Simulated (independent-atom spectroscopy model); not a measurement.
Peak areas are calculated for a homogeneous solid (computed cross sections, dipole angular factors, TPP-2M paths, tabulated binding energies of the elements, no chemical shifts). The TPP-2M gap parameter is set to 0, which shortens the paths if the solid is an insulator. Listed are full shells bound by more than 14 eV, with kinetic energy above 150 eV and area above 1 % of the strongest (a doublet is listed only if both partners pass the cuts on binding and kinetic energy, and then whole if its stronger partner passes 1 %); Auger lines and the 2s levels of N, O and F are left out, and shallow levels are bands in real solids. Conditions: photon energy 1486.7 eV, 60° between source and analyser; density 5.753 g/cm³.

Question: Every element of the compound shows at least one peak. Which elements are present, and in what ratio?

```
binding energy (eV)  relative intensity
               14.8                 2.8
               17.0                 1.4
               30.3                 1.5
               43.2                 3.7
               46.3                 1.9
               75.0                 1.8
               89.9                23.1
               92.6                16.0
              178.6                17.7
              192.0                 8.6
              253.5                 7.1
              280.0                21.5
              284.2                14.8
              401.6                10.3
              461.5                18.3
              483.3                 9.1
              586.1                 6.6
              780.5               100.0
              795.7                68.0
             1063.0                33.3
             1137.0                13.4
             1293.0                 7.0
```

In this model the signal per atom, relative to the largest, is 1.00 for the peak at 780.5, 0.430 for the peak at 280.0, 0.103 for the peak at 401.6.

Answer: Ba₂RuN₂. Assignments: 14.8 Ba 5p3/2, 17.0 Ba 5p1/2, 30.3 Ba 5s, 43.2 Ru 4p3/2, 46.3 Ru 4p1/2, 75.0 Ru 4s, 89.9 Ba 4d5/2, 92.6 Ba 4d3/2, 178.6 Ba 4p3/2, 192.0 Ba 4p1/2, 253.5 Ba 4s, 280.0 Ru 3d5/2, 284.2 Ru 3d3/2, 401.6 N 1s, 461.5 Ru 3p3/2, 483.3 Ru 3p1/2, 586.1 Ru 3s, 780.5 Ba 3d5/2, 795.7 Ba 3d3/2, 1063.0 Ba 3p3/2, 1137.0 Ba 3p1/2, 1293.0 Ba 3s. Intensity over signal per atom gives Ba 100.0/1.00 ≈ 100, Ru 21.5/0.430 ≈ 50, N 10.3/0.103 ≈ 100, in the ratio 2 : 1 : 2.
